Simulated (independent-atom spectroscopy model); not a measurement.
Simulated: specular X-ray reflectivity by Parratt recursion with Névot-Croce roughness and Henke factors; no beam divergence or background; θ is the grazing angle of incidence, not 2θ. Photon energy 6930.3 eV (λ = 1.7890 Å).

Task: A film of Cu lies on MgO (density 3.58 g/cm³, roughness 0.12 nm). What thickness, density and surface roughness give this curve?

| θ (°) | log₁₀ R |
| --- | --- |
| 0.1 | -0.01 |
| 0.15 | -0.01 |
| 0.2 | -0.01 |
| 0.25 | -0.02 |
| 0.3 | -0.02 |
| 0.35 | -0.03 |
| 0.4 | -0.04 |
| 0.45 | -0.10 |
| 0.5 | -0.58 |
| 0.55 | -0.99 |
| 0.6 | -0.99 |
| 0.65 | -1.94 |
| 0.7 | -1.73 |
| 0.75 | -1.52 |
| 0.8 | -1.92 |
| 0.85 | -2.92 |
| 0.9 | -2.18 |
| 0.95 | -2.04 |
| 1 | -2.40 |
| 1.05 | -3.45 |
| 1.1 | -2.74 |
| 1.15 | -2.47 |
| 1.2 | -2.68 |
| 1.25 | -3.54 |
| 1.3 | -3.43 |
| 1.35 | -2.89 |
| 1.4 | -2.91 |
| 1.45 | -3.43 |
| 1.5 | -4.53 |
| 1.55 | -3.39 |
| 1.6 | -3.19 |
| 1.65 | -3.43 |
| 1.7 | -4.45 |
| 1.75 | -4.14 |
| 1.8 | -3.55 |
| 1.85 | -3.55 |
| 1.9 | -4.02 |
| 1.95 | -6.44 |
| 2 | -4.07 |
| 2.05 | -3.78 |
| 2.1 | -3.95 |
| 2.15 | -4.75 |
| 2.2 | -4.97 |
| 2.25 | -4.16 |
| 2.3 | -4.06 |
| 2.35 | -4.40 |
| 2.4 | -5.61 |
| 2.45 | -4.74 |
| 2.5 | -4.32 |
| 2.55 | -4.38 |

Result: The curve was made with thickness 21.7 nm, density 8.84 g/cm³ and roughness 0.49 nm. In a fit the fringe spacing fixes the thickness, the fringe contrast, and the critical angle where the film's is the higher one, the density, and the decay at high angle the roughness. Three successive clear minima on this grid, from 1.95° to 2.4°, give λ/(2Δsin θ) ≈ 23 nm without a refraction correction.
